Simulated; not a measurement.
LaNbO4:
```
LaNbO4
1.0
   -2.68497     2.68497     5.74922
    2.68497    -2.68497     5.74922
    2.68497     2.68497    -5.74922
La Nb O
2 2 8
Direct
  0.00000   0.00000   0.00000
  0.75000   0.25000   0.50000
  0.50000   0.50000   0.00000
  0.25000   0.75000   0.50000
  0.65604   0.57702   0.40723
  0.32702   0.41978   0.42097
  0.16978   0.24881   0.59277
  0.99881   0.90604   0.57903
  0.09396   0.67298   0.09277
  0.42298   0.83022   0.07903
  0.58022   0.00119   0.90723
  0.75119   0.34396   0.92097
```

Relaxed with PBEsol.

Give the optical modes at the zone centre with their infrared activity from DFPT, the unnamed program at the PBEsol level (PAW).

Transverse frequencies, without the LO–TO term; a row sums one degenerate level.

```csv
ω (cm⁻¹),degeneracy,IR ((D/Å)²/amu),activity,symmetry
79,1,0.00,IR-inactive,Bg
121,2,0.00,IR-inactive,Eg
123,2,15.57,IR,Eu
148,1,1.48,IR,Au
163,2,0.00,IR-inactive,Eg
170,1,0.00,IR-inactive,Bg
181,2,22.62,IR,Eu
196,1,17.79,IR,Au
216,1,0.00,IR-inactive,Ag
245,1,0.00,IR-inactive,Bu
293,2,0.00,IR-inactive,Eg
299,1,0.00,IR-inactive,Ag
312,2,23.79,IR,Eu
320,1,0.00,IR-inactive,Bg
380,2,0.00,IR-inactive,Eg
381,1,0.00,IR-inactive,Bg
409,1,16.30,IR,Au
476,1,0.00,IR-inactive,Bu
633,1,58.81,IR,Au
640,2,158.74,IR,Eu
656,2,0.00,IR-inactive,Eg
687,1,0.00,IR-inactive,Bg
787,1,0.00,IR-inactive,Bu
792,1,0.00,IR-inactive,Ag
```

How high does the top mode go among those that the LO–TO term moves?

809 cm⁻¹ for q along x, 809 cm⁻¹ for q along y, 778 cm⁻¹ for q along z.

Space group I4_1/a. The first step of the workflow began from a Materials Project structure, measured or hypothetical; the Crystallography Open Database files this formula in space group No. 88, but the cells were not matched. Its standing as an ambient phase is unchecked. Symmetry was held in the PBEsol relaxation. At this level the phase is mechanically unstable. No spin polarisation was allowed. Scalar-relativistic: spin–orbit coupling is off unless named, which matters more the heavier the elements.

Potentials: the later of the program's two PAW sets.
